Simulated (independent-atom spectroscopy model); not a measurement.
## Neutron scattering length density of Li₂Ga

Material: Li₂Ga, density 2.923 g/cm³ (from a cell in the Crystallography Open Database). Calculated from tabulated bound coherent scattering lengths (real part) and cross sections, with absorption scaled as 1/v; nuclear scattering only.

Wavelength 0.5 Å.

```
Scattering length density                                : 0.734 × 10⁻⁶ Å⁻²
Critical q                                               : 0.00608 Å⁻¹
Absorption coefficient                                   : 0.842 cm⁻¹
Incoherent coefficient                                   : 0.0421 cm⁻¹
N × coherent cross section (no crystal structure)        : 0.160 cm⁻¹
1/e length, absorption and incoherent                    : 11.3 mm
X-ray scattering length density at Cu Kα (rₑNΣf₁, Henke) : 21.2 × 10⁻⁶ Å⁻²
```
